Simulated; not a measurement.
Guessed and relaxed cells of Li2ZrN2

This trial cell of Li2ZrN2 was written down by chemical analogy (P-3m1, No. 164). Its size is a guess.

start.cif

```cif
data_structure
_symmetry_space_group_name_H-M 'P-3m1'
_symmetry_Int_Tables_number 164
_cell_length_a 3.4000
_cell_length_b 3.4000
_cell_length_c 5.6700
_cell_angle_alpha 90.000
_cell_angle_beta 90.000
_cell_angle_gamma 120.000
_cell_volume 56.76
loop_
_atom_site_label
_atom_site_type_symbol
_atom_site_symmetry_multiplicity
_atom_site_Wyckoff_symbol
_atom_site_fract_x
_atom_site_fract_y
_atom_site_fract_z
_atom_site_occupancy
Li1 Li 2 d 0.33333 0.66667 0.61000 1
Zr1 Zr 1 a 0.00000 0.00000 0.00000 1
N1 N 2 d 0.33333 0.66667 0.23000 1
```

The calculation used an electronic-structure code, DFT PBE, scalar-relativistic, plane waves, PAW. Cutoff 420 eV, Gaussian smearing, Γ-centred meshes. Cell and atoms relax first on a coarse mesh, the cell is then made exact in the group found at 0.06 to 0.08 Å, and last on a converged mesh; the steps can't lower the symmetry of their start. No spin polarisation.

end.cif

```cif
data_structure
_symmetry_space_group_name_H-M 'P-3m1'
_symmetry_Int_Tables_number 164
_cell_length_a 3.2866
_cell_length_b 3.2866
_cell_length_c 5.4653
_cell_angle_alpha 90.000
_cell_angle_beta 90.000
_cell_angle_gamma 120.000
_cell_volume 51.13
loop_
_atom_site_label
_atom_site_type_symbol
_atom_site_symmetry_multiplicity
_atom_site_Wyckoff_symbol
_atom_site_fract_x
_atom_site_fract_y
_atom_site_fract_z
_atom_site_occupancy
Li1 Li 2 d 0.33333 0.66667 0.61763 1
Zr1 Zr 1 a 0.00000 0.00000 0.00000 1
N1 N 2 d 0.33333 0.66667 0.22275 1
```

The symmetry stays P-3m1 (No. 164). The volume per atom shrinks by 9.9 %, from 11.4 to 10.2 Å³. The shortest distance goes from 2.15 Å (Li–N) to 2.09 Å (Li–N).

For Li2ZrN2, the volume per atom is 10.23 Å³, the density is 4.32 g/cm³ and the formation energy is −1.135 eV/atom. The gap on the 12×12×6 mesh of the 5-atom cell is 1.72 eV.

Energies over the elements count from the elements' standard structures at the same level (N₂ as a molecule), with no fitted energy shifts. It lies below the elements, which doesn't yet make it stable against other compounds or structures.

The last run used Gaussian smearing of 0.02 eV. Kohn–Sham gaps at this level usually fall short of measured ones. A later test with randomly moved atoms came back to the same energy, though modes that don't fit the test's cell weren't probed.

Run times: of two of the runs behind this (PBE cell relaxation; inputs of 5 atoms), the shorter needed 5.1 s of wall time and the longer 33 s, on one thread of Intel Xeon Platinum 8375C (Ice Lake). Launch command: `dft run input.yaml --threads 1 --pin off --max-ram 2560MiB --backend cpu --events-out ev --progress --plain --runs-dir out`. The hosts were shared with other jobs. The program was a development build.
